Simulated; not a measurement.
Suppose SrNbO3 takes space group I-4m2 (No. 119), with Sr on 2a; Nb on 2c; O on 4f and 2b.

All numbers below come from an electronic-structure code, DFT PBE, scalar-relativistic, plane waves, PAW. Cutoff 420 eV, Γ-centred mesh, Gaussian smearing, collinear spin.

The zero of energy is the elements' standard structures at the same level (O₂ as a molecule); no fitted shifts are applied.

Question: Predict the relaxed structure.

Answer:

Space group I-4m2 (No. 119). a = 5.421 Å, b = 5.421 Å, c = 6.383 Å, α = 90.00°, β = 90.00°, γ = 90.00°
```json
{"atom": "Sr", "site": "2a", "symmetry": "-4m2", "x": "0.0000", "y": "0.0000", "z": "0.0000"}
{"atom": "Nb", "site": "2c", "symmetry": "-4m2", "x": "0.0000", "y": "0.5000", "z": "0.2500"}
{"atom": "O", "site": "4f", "symmetry": "2mm.", "x": "0.5000", "y": "0.0000", "z": "0.0397"}
{"atom": "O", "site": "2b", "symmetry": "-4m2", "x": "0.0000", "y": "0.0000", "z": "0.5000"}
```

Around Sr lie 4 O at 2.72 Å, 4 Nb at 3.15 Å and 2 O at 3.19 Å; Nb has 2 O at 1.85 Å, 4 O at 3.15 Å and 4 Sr at 3.15 Å; O on a site of symmetry 2mm is surrounded by 1 Nb at 1.85 Å, 3 O at 2.68–2.72 Å and 2 Sr at 2.72 Å; O on a site of symmetry -4m2 is surrounded by 4 O at 2.72 Å, 4 Nb at 3.15 Å and 2 Sr at 3.19 Å. Another local minimum with the same sites may exist.

Question: Where does its energy lie, and is it a metal?

Answer: The energy over the elements is −0.65 eV/atom, the gap on the 10×10×10 mesh of the 5-atom cell is 0 eV (a metal) and the net moment per atom is 0.20 μB. The moment by site is Nb 0.6; O -0.1 (×2), -0.8 μB.

The last run used collinear spin and Gaussian smearing of 0.10 eV. Another magnetic order may lie lower. Symmetry constrained the relaxation, so the result can be a saddle point. Another cell of SrNbO3 relaxed alike but without spin, in Pm-3m, lies 2.17 eV/atom lower, so this cell isn't the stable form at this level. Site moments count only spheres around the atoms; the net moment includes the space between them.

Wall times with 5 atoms in the input, where recorded: PBE single point, 11 s; PBE cell relaxation (3 runs), 28 s to 6.3 min each. They ran on one thread of Arm Neoverse V1. Launch command: `dft run input.yaml --threads 1 --pin off --max-ram 2560MiB --backend cpu --events-out ev --progress --plain --runs-dir out`. This isn't a like-for-like benchmark. The hosts were shared with other jobs. The program was a development build.
